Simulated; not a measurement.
Relaxed-ion elastic tensor of MgF2 in space group Pa-3 (No. 205; Mg on 4a, F on 8c) in GPa (Voigt order), plane-wave PAW r²SCAN; density 3.44 g/cm³, 10.02 Å³ per atom.

|  | 1 | 2 | 3 | 4 | 5 | 6 |
|---|---|---|---|---|---|---|
| 1 | 203 | 72.3 | 72.3 | 0.0 | 0.0 | 0.0 |
| 2 | 72.3 | 203 | 72.3 | 0.0 | 0.0 | 0.0 |
| 3 | 72.3 | 72.3 | 203 | 0.0 | 0.0 | 0.0 |
| 4 | 0.0 | 0.0 | 0.0 | 61.9 | 0.0 | 0.0 |
| 5 | 0.0 | 0.0 | 0.0 | 0.0 | 61.9 | 0.0 |
| 6 | 0.0 | 0.0 | 0.0 | 0.0 | 0.0 | 61.9 |

**Question.** Is the crystal mechanically stable?

**Answer.** Yes: the smallest eigenvalue of C is 61.9 GPa.

**Question.** Work out the Voigt, Reuss and Hill averages.

**Answer.** K_V = 116, K_R = 116, K_H = 116; G_V = 63.2, G_R = 63.2, G_H = 63.2 GPa.

**Question.** Give Young's modulus, Poisson's ratio, Pugh's ratio and the universal anisotropy index.

**Answer.** E = 9KG/(3K + G) = 160 GPa; ν = 0.27; K/G = 1.83 (near the Pugh limit of 1.75, no verdict); A_U = 5G_V/G_R + K_V/K_R − 6 = 0.00.

**Question.** Estimate the sound speeds and the Debye temperature.

**Answer.** v_l = √((K + 4G/3)/ρ) = 7620 m/s, v_t = √(G/ρ) = 4280 m/s, mean 4770 m/s; Θ = (h/k)(3n/4πV)^(1/3) v_m = 658 K.

**Question.** Give the Zener ratio and Young's modulus along [100], [110] and [111].

**Answer.** A = 2C44/(C11 − C12) = 0.95; 1/E = S11 − 2(S11 − S12 − S44/2)Γ with Γ = 0, 1/4, 1/3 gives 165, 159, 158 GPa.

**Question.** Solve the Christoffel equation for the three sound speeds along [100], [110], [111].

**Answer.** Eigenvalues of C_ijkl n_j n_l equal ρv². In km/s, slowest first: [100] 4.24, 4.24, 7.67; [110] 4.24, 4.35, 7.61; [111] 4.31, 4.31, 7.59.

The workflow started from a Materials Project entry (that database holds measured and hypothetical structures alike); the Crystallography Open Database copy checked does not list it. It is not the phase usual at ambient conditions (space group No. 136). The r²SCAN relaxation kept the symmetry of its start; whether a distortion lowers the energy is not shown.

Potentials: the later of the program's two PAW sets.
